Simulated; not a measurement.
The relaxed structure here is a generated cell of HfN: the first start was made by a random draw of sites in a space group, and the end was not matched to a known phase here, so it may be hypothetical. Known forms of HfN include space group No. 225.

The end point of a relaxation of HfN. Method: PBE (plane waves to 420 eV, PAW, scalar-relativistic).

```
CELL_PARAMETERS angstrom
      1.55102    -8.54225     0.00000
      1.55102     8.54225     0.00000
      0.00000     0.00000     5.89992
ATOMIC_POSITIONS crystal
  Hf 0.20602 0.79398 0.08734
  Hf 0.47348 0.52652 0.63362
  Hf 0.79398 0.20602 0.58734
  Hf 0.52652 0.47348 0.13362
  N  0.73941 0.26059 0.89162
  N  0.99954 0.00046 0.38398
  N  0.26059 0.73941 0.39162
  N  0.00046 0.99954 0.88398
```

Q: Determine the symmetry and give the standard cell with its independent sites.

A: Space group Cmc2₁ (No. 36); a = 3.1020 Å, b = 17.0845 Å, c = 5.8999 Å, α = β = γ = 90.00°

| atom | site | symmetry | x | y | z |
|---|---|---|---|---|---|
| Hf | 4a | m.. | 0.0000 | 0.2060 | 0.5873 |
| Hf | 4a | m.. | 0.0000 | 0.4735 | 0.1336 |
| N | 4a | m.. | 0.0000 | 0.7394 | 0.3916 |
| N | 4a | m.. | 0.0000 | 0.0005 | 0.3840 |

Q: Give the shortest distances between elements (the closest pairs, up to four, under 3.6 Å).

A: Hf–N 2.02 Å; N–N 2.95 Å; Hf–Hf 3.09 Å.

| Item | Value |
|---|---|
| Volume per atom | 19.54 Å³ |
| Band gap | no gap (metallic) |
| Density of states at the Fermi level | about 0.21 states/eV/atom (0.05 eV Fermi–Dirac broadening, 15×15×8 k-mesh) |

Both this cell and the P6/mmm cell named below were run without spin polarisation, so magnetism was not tested.

It was reached from a disturbed copy of a P6/mmm (No. 191) cell, against which it lies -1.94 eV/atom.
